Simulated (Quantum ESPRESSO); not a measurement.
CdCO3, space group R-3c (No. 167):

```
CELL_PARAMETERS angstrom
      2.47612     1.42959     5.43945
     -2.47612     1.42959     5.43945
      0.00000    -2.85918     5.43945
ATOMIC_POSITIONS crystal
  Cd 0.00000 0.00000 0.00000
  Cd 0.50000 0.50000 0.50000
  C  0.25000 0.25000 0.25000
  C  0.75000 0.75000 0.75000
  O  0.25000 0.98937 0.51063
  O  0.75000 0.01063 0.48937
  O  0.51063 0.25000 0.98937
  O  0.48937 0.75000 0.01063
  O  0.98937 0.51063 0.25000
  O  0.01063 0.48937 0.75000
```
Geometry: a computed entry of the Materials Project; it was not checked against measured cells. It is CdCO3 in R-3c; whether this form has been observed was not checked. Stability against distortions was not tested.

| site | Wyckoff letter | site symmetry |
|---|---|---|
| Cd | b | -3 |
| C | a | 32 |
| O | e | 2 |

Cores are frozen. Against all-electron runs on small test molecules, this scheme's |Vzz| missed by +9 % on C, −2 to +6 % on O. Cd had no test against all-electron runs. Where η passes 0.9 the sign of Vzz means little.

Question: Where does symmetry force the field gradient to vanish or to be axial, and what does a PBE PAW density (pw.x of a modified build of Quantum ESPRESSO, JTH datasets) with the all-electron reconstruction of Petrilli and co-workers give?

Answer: 
```csv
site,by symmetry,Vzz (a.u.),η_Q
Cd,"axial, η = 0 (an axis of order 3 or more)",-0.160,0.00
C,"axial, η = 0 (an axis of order 3 or more)",0.347,0.00
O,η is free,-1.217,0.99
```
